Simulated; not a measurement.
MnN4Si2:
```yaml
crystal:
  lattice:
    - [2.91306, 0.00000, 0.00000]
    - [0.00000, 5.02386, 0.00000]
    - [0.00000, 0.00000, 40.00000]
  atoms:
    - { symbol: N, position: [0.50000, 0.16980, 0.58300] }
    - { symbol: Si, position: [0.00000, 0.33601, 0.57011] }
    - { symbol: N, position: [0.00000, 0.33396, 0.52645] }
    - { symbol: Mn, position: [0.00000, 0.00000, 0.50000] }
    - { symbol: N, position: [0.50000, 0.16604, 0.47355] }
    - { symbol: Si, position: [0.50000, 0.16399, 0.42989] }
    - { symbol: N, position: [0.00000, 0.33020, 0.41700] }
    - { symbol: N, position: [0.00000, 0.66980, 0.58300] }
    - { symbol: Si, position: [0.50000, 0.83601, 0.57011] }
    - { symbol: N, position: [0.50000, 0.83396, 0.52645] }
    - { symbol: Mn, position: [0.50000, 0.50000, 0.50000] }
    - { symbol: N, position: [0.00000, 0.66604, 0.47355] }
    - { symbol: Si, position: [0.00000, 0.66399, 0.42989] }
    - { symbol: N, position: [0.50000, 0.83020, 0.41700] }
```
The run is spin-polarised.
The layer is periodic in x and y and isolated along z.

Relaxed with PBE.

All from PBE (plane waves, PAW), unless another level is named. Give the net moment.

0.00 μB per atom.

And the magnetic order?

antiferromagnetic.

Space group C2/m (MA2Z4 (octahedral core, outer Z over the far inner Z)-type). The layer was typed in or built on a layer type; whether it exists free-standing was not checked. Symmetry was held in the PBE relaxation, as lowered by the spin order; whether a distortion lowers the energy is not shown. The final state is antiferromagnetic, chosen from 3 collinear starts compared on coarse meshes (ties went to the first, and starts can fall back to one state), not a proven ground state. No Hubbard U is applied.

Potentials: the later of the program's two PAW sets.
